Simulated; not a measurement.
Data:

CuI:
Space group F-43m (No. 216); a = 6.0229 Å, b = 6.0229 Å, c = 6.0229 Å, α = 90.00°, β = 90.00°, γ = 90.00°

```
atom  site  symmetry       x       y       z
----  ----  --------  ------  ------  ------
I       4c      -43m  0.2500  0.2500  0.2500
Cu      4a      -43m  0.0000  0.0000  0.0000
```
(The calculation used a cell of 2 atoms; values per cell refer to that cell.)

This is the r²SCAN-relaxed structure.

### Question
All from DFT-r²SCAN with PAW potentials, unless another level is named. Estimate the magnitude of the largest static χ(2) component.

### Answer
2.2 pm/V.

### Question
Give the static dielectric constant ε0 (ions relaxed, cell fixed).

### Answer
7.05.

### Question
What about the Bader charges?

### Answer
I -0.38, Cu +0.38 e.

### Question
What about the Born charges (a third of the trace)?

### Answer
I -1.04, Cu +1.04 e.

The cell was relaxed with r²SCAN under the symmetry of its start; phonons on a q-mesh show no instability. No spin polarisation was allowed. Scalar-relativistic: spin–orbit coupling is off unless named, which matters more the heavier the elements.

Potentials: the later of the program's two PAW sets.
